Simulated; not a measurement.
A starting guess for AlGaAs2, ordered as a (001) superlattice of zincblende GaAs and AlAs, two layers of each:

```xyz
8
Lattice="4.0001 0.0000 0.0000 0.0000 4.0001 0.0000 0.0000 0.0000 11.3140" Properties=species:S:1:pos:R:3 pbc="T T T"
Ga     2.0000     0.0000     9.9017
As     0.0000     0.0000     0.0000
Ga     0.0000     2.0000     1.4123
As     2.0000     2.0000     2.8247
Al     2.0000     0.0000     4.2389
As     0.0000     0.0000     5.6570
Al     0.0000     2.0000     7.0751
As     2.0000     2.0000     8.4893
```

### Question
What pressure and largest force component does PBE in a plane-wave PAW code find here?

### Answer
3.0 GPa and 0.11 eV/Å.

### Question
Cell and atoms are relaxed under the start's symmetry. What changes?

### Answer
The volume grows by 4.2 % and the energy changes by -9 meV/atom; space group P-4m2. Structure at the end of this first relaxation, on a coarse k-mesh:
```xyz
8
Lattice="4.0603 0.0000 0.0000 0.0000 4.0603 0.0000 0.0000 0.0000 11.4469" Properties=species:S:1:pos:R:3 pbc="T T T"
Ga     2.0302     0.0000    10.0135
As     0.0000     0.0000     0.0000
Ga     0.0000     2.0302     1.4334
As     2.0302     2.0302     2.8731
Al     2.0302     0.0000     4.2951
As     0.0000     0.0000     5.7234
Al     0.0000     2.0302     7.1518
As     2.0302     2.0302     8.5738
```

The starting cell was built by geometry, not taken from a measured structure. Whether it is the stable phase at ambient conditions was not checked. The PBE relaxation kept the symmetry of its start; whether a distortion lowers the energy is not shown.

Potentials: the earlier of the program's two PAW sets.
